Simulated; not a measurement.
**CeSi: settings compared**

The command:

```bash
dft run input.yaml --threads 1 --pin off --max-ram 2560MiB --backend cpu --events-out ev --progress --plain --runs-dir out
```

Input:

```yaml
crystal:
  lattice:
    - [3.838571, 0.0, 0.0]
    - [-1.919286, 1.108101, 8.606676]
    - [1.919286, -3.324304, 0.0]
  atoms:
    - { symbol: Ce, position: [0.22101, 0.66303, 0.22101] }
    - { symbol: Ce, position: [0.77899, 0.33697, 0.77899] }
    - { symbol: Si, position: [0.3843, 0.1529, 0.3843] }
    - { symbol: Si, position: [0.6157, 0.8471, 0.6157] }
  symmetry: { tolerance: 0.0003 }
kpoints:
  mp_grid: { grid: [6, 6, 6], shift: [0, 0, 0] }
magnetization:
  spin_polarized: false
scf:
  occupations: { method: fermi_dirac }
hamiltonian:
  pseudopotentials: { kind: paw }
  xc: r2scan
  hubbard:
    projectors: all-electron-ortho-atomic
    sites: [{ species: Ce, l: f, u_eff: 6.88 }]
basis:
  ecutwfc: 500
output:
  forces: true
  stress: true
  eigenvalues: true
  write_density: true
  write_potential: true
  elf: true
  volumetric_format: npy
```

Origin of the cell: a known structure type with other elements, at an estimated volume, so it need not be a known compound.

The smearing width isn't typed, so it takes its default of 0.1 eV.

Output of this run (shortened):

```
SCF iter   1: F=—  HF=-14461.742994 eV  Δρ=1.90e-1  dr2=2.65e1  dr2_τ=1.16e-1
SCF iter   2: F=—  HF=-14452.497814 eV  Δρ=1.01e-1  dr2=7.51e0  dr2_τ=5.67e-1  defer=1
SCF iter   3: F=—  HF=-14452.528641 eV  Δρ=2.09e-1  dr2=5.06e1  dr2_τ=3.00e-2  defer=68  recentre
SCF iter   4: F=—  HF=-14456.252289 eV  Δρ=3.67e-1  dr2=1.59e2  dr2_τ=2.89e-1
SCF iter   5: F=—  HF=-14451.928728 eV  Δρ=3.00e-2  dr2=1.74e0  dr2_τ=5.80e1
[… 17 lines left out …]
SCF iter  23: F=—  HF=-14450.176318 eV  Δρ=2.03e-4  dr2=4.57e-5  dr2_τ=5.39e-8
SCF iter  24: F=—  HF=-14450.176317 eV  Δρ=4.55e-5  dr2=2.22e-6  dr2_τ=1.04e-8
SCF iter  25: F=—  HF=-14450.176319 eV  Δρ=4.00e-5  dr2=1.88e-6  dr2_τ=1.44e-8
SCF iter  26: F=—  HF=-14450.176319 eV  Δρ=2.06e-5  dr2=5.43e-7  dr2_τ=4.98e-9
SCF iter  27: F=-14450.176318 eV  HF=-14450.176318 eV  Δρ=3.87e-6  dr2=1.67e-8  dr2_τ=1.04e-9
SCF 2 converged in 4 iterations: F = -14450.176703 eV  dr2 = 3.77e-8
SCF converged after 31 iterations (27 of them on 20 bands)
Free energy (F): -14450.176703 eV
Harris-Foulkes:  -14450.176703 eV  (|F-HF|=1.67e-8)
Internal energy: -14449.964967 eV  (E = F + TS)
E sigma→0 (E₀):  -14450.070835 eV
Entropy (-TS):   -0.211735 eV (-52.934 meV/atom)
Fermi energy:    9.641490 eV
--- Per-component energies (eV) ---
  E_band       = -117.335452
  E_kinetic    = 865.600714
  E_local      = -1226.209949  (includes V_loc(G=0)·N_el)
  E_nonlocal   = -112.643078
  E_hartree    = 443.438261
  E_xc         = -560.640031
  E_vxc        = -682.320749  (∫ρ·V_xc dr)
  E_hubbard    = 2.838288  (on-site DFT+U / exact-exchange correction)
  E_vhub       = 2.706266  (the Hubbard potential's part of the band-sum identity)
  E_paw        = -12001.395925  (= ΣΔE_a)
  E_vpaw       = 113.068426  (= ΣTr[D̂ρ^β])
  E_aug_tail   = 0.000011  (compensation charges beyond the density's cutoff)
  E_vtau       = 35.589962  (kinetic-family band-sum trace: ∫τ·v_τ [+ j·A + Jᵃ·Aᵃ] dr)
  E_ewald      = -1860.965146
  E_core_change = 0.011887  (= ΣΔE_core)
  E_smearing   = -0.211735  (= −TS)
  Σ components = -14450.176703   (vs F -14450.176703, Δ=0.00e0)
--- Forces (eV/Å), atoms counted from 1 ---
  atom   1  Ce     0.000000     0.000000    -0.723621
  atom   2  Ce    -0.000000    -0.000000     0.723621
  atom   3  Si     0.000000     0.000000    -1.709524
  atom   4  Si    -0.000000    -0.000000     1.709524
  max |Σ_I F_I| component: 2.22e-16 eV/Å
--- Stress (GPa, compression-positive) ---
        4.172142       0.000000       0.000000
       -0.000000       4.172142       0.000000
        0.000000       0.000000      -5.838108
  P = ⅓ Tr σ = 0.8354 GPa (8.354 kbar)
Occupation matrices written to <dir>
```

The same input was run again with these changes:

1. `hamiltonian.hubbard` { projectors: all-electron-ortho-atomic, sites: [{ species: Ce, l: f, u_eff: 6.88 }] } → { sites: [{ species: Ce, l: f, u_eff: 1.0 }], double_counting: fll }; `scf.mixing.algorithm` default → broyden; `scf.mixing.beta` default → 0.9
2. `scf.convergence.dr2_threshold` default → 1.0e-05; `hamiltonian.pseudopotentials` { kind: paw } → { kind: nc, accuracy: standard }; `scf.initial_density.chi_scale` default → 0.3
3. `basis.ecutwfc` 500 → "50 eV"; `scf.max_iter` default → 75

| run | end | SCF iterations | P (GPa) | max force component (eV/Å) | gap on mesh (eV) | moment (μB) | ΔE(σ→0) (meV/atom) |
| --- | --- | --- | --- | --- | --- | --- | --- |
| base | converged | 31 | 0.84 | 1.710 | none | – | 0 |
| 1 | converged | 22 | 1.16 | 2.005 | none | – | – |
| 2 | input refused | 0 | – | – | – | – | – |
| 3 | converged | 11 | 8.07 | 2.967 | none | – | 67483.14 |

Energies are compared only where functional, datasets, charge and starting cell are the same.

Not properties of the system: run 3 (a cutoff far too low).

Caveats of the base run: no spin polarisation, so a magnetic state may lie lower; no spin-orbit coupling, though heavy elements are present; the k mesh is coarse if the cell is a metal.

Run 3: the cutoff lies below the datasets' advice.

The base run ran for 33 s of wall time on 1 CPU thread(s) of a shared host, from the program's own first density.
